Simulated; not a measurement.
TaCuN2 in space group R-3m (No. 166; Ta on 3b, Cu on 3a, N on 6c) under volume change, the unnamed program at the PBEsol level (PAW), shape and atoms relaxed at each volume.

| V (Å³/atom) | E − E(relaxed) (meV/atom) | P (GPa) | gap on the k-mesh (eV) |
|---|---|---|---|
| 11.099 | 78.2 | 24.67 | 0.11 |
| 11.464 | … | … | … |
| 11.830 | 7.8 | 7.02 | 0.30 |
| 12.196 | 0.0 | 0.00 | 0.37 |
| 12.562 | … | … | … |
| 12.928 | 26.9 | -11.23 | 0.49 |
| 13.294 | 57.8 | -15.67 | 0.54 |

Q: Some entries are withheld; supply them.

A: 
- 11.464, E − E(relaxed) (meV/atom): 32.9
- 11.464, P (GPa): 15.19
- 11.464, gap on the k-mesh (eV): 0.21
- 12.562, E − E(relaxed) (meV/atom): 7.1
- 12.562, P (GPa): -6.05
- 12.562, gap on the k-mesh (eV): 0.44

Q: What does a third-order Birch–Murnaghan fit give for V₀, B₀ and B′?

A: V₀ = 12.20 Å³/atom, B₀ = 216 GPa, B′ = 4.0.

Q: How does the gap respond to pressure near equilibrium?

A: dE_g/d ln V ≈ 2.4 eV, so dE_g/dP = −(dE_g/d ln V)/B₀ ≈ -11 meV/GPa (for the gap sampled on this mesh).

The first step of the workflow began from a Materials Project structure, measured or hypothetical; the Crystallography Open Database files this formula in space group No. 166, but the cells were not matched. Whether it is the stable phase at ambient conditions was not checked. The PBEsol relaxation kept the symmetry of its start; whether a distortion lowers the energy is not shown. The run is not spin-polarised. Spin–orbit coupling is left out wherever it is not named.

Potentials: the later of the program's two PAW sets.
